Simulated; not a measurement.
This cell of NbN (rock salt) is off equilibrium:

```
NbN
1.0
    0.00000     2.21059     2.21059
    2.21059     0.00000     2.21059
    2.21059     2.21059     0.00000
N Nb
1 1
Direct
  0.00000   0.00000   0.00000
  0.50000   0.50000   0.62667
```

Computed with PBE (plane waves to 420 eV, PAW, scalar-relativistic). k mesh 15×15×15 (Γ-centred), Fermi-Dirac smearing 0.05 eV. Energies are smeared free energies. Stress and pressure are positive under compression. With partly filled bands, energies and forces of such displacements shift with the k mesh and the smearing. NbN is run without spin polarisation. NbN was relaxed with its symmetry unable to fall. The PAW data are the program's earlier set. This is a high-temperature form of NbN.

Predict the force on every atom, in eV/Å.


```tsv
atom	Fx	Fy	Fz
N1	2.610	2.610	0.000
Nb2	-2.610	-2.610	0.000
```

Give the stress tensor in GPa and the pressure.


```
   31.4     -9.6      0.0
   -9.6     31.4      0.0
    0.0      0.0      3.5
```
The pressure, a third of the trace, is 22.1 GPa.

In it atom 2 sits (0.280, 0.280, 0.000) Å away from its relaxed site. What is its energy relative to the relaxed cell?

663 meV/cell.

(For displaced atoms, the force is minus the slope of the energy, and its curvature is a force constant, which sets phonon frequencies.)
